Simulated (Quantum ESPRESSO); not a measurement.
```
CELL_PARAMETERS angstrom
      3.81589     0.00000     0.00000
     -1.90795     3.30466     0.00000
      0.00000     0.00000     4.20719
ATOMIC_POSITIONS crystal
  Lu 0.00000 0.00000 0.50000
  F  0.33333 0.66667 0.60999
  F  0.66667 0.33333 0.39001
  F  0.00000 0.00000 0.00000
```
The geometry is a computed Materials Project entry, not a measured one. It is LuF3 in P-3m1; whether this form has been observed was not checked. Stability against distortions was not tested. Forces on the atoms reach 0.44 eV/Å at this level. The run has no spin polarisation.

A lattice sum over point charges, one formal value an element (Lu +3, F -1), with no Sternheimer factor, costs far less than a self-consistent run. Taken along the main axis of each site's self-consistent tensor, it gives:

```csv
site,"V along that axis, point charges (a.u.)"
Lu (atom 1),-0.013
"F1 (atoms 2, 3)",-0.079
F2 (atom 4),0.168
```

Problem. How do the values of the PAW reconstruction of the field gradient on a scalar-relativistic PBE ground state (a modified build of Quantum ESPRESSO, JTH datasets) compare?

Solution. 
| site | Vzz, PAW (a.u.) | PAW over point charges |
|---|---|---|
| Lu | -1.605 | 120 |
| F1 | -0.319 | 4.0 |
| F2 | 0.508 | 3.0 |
  Cores are frozen. Against all-electron runs on small test molecules, this scheme's |Vzz| missed by −6 to +4 % (−29 % in KF) on F. Lu had no test against all-electron runs. Spin–orbit coupling is left out, a limit on Lu.
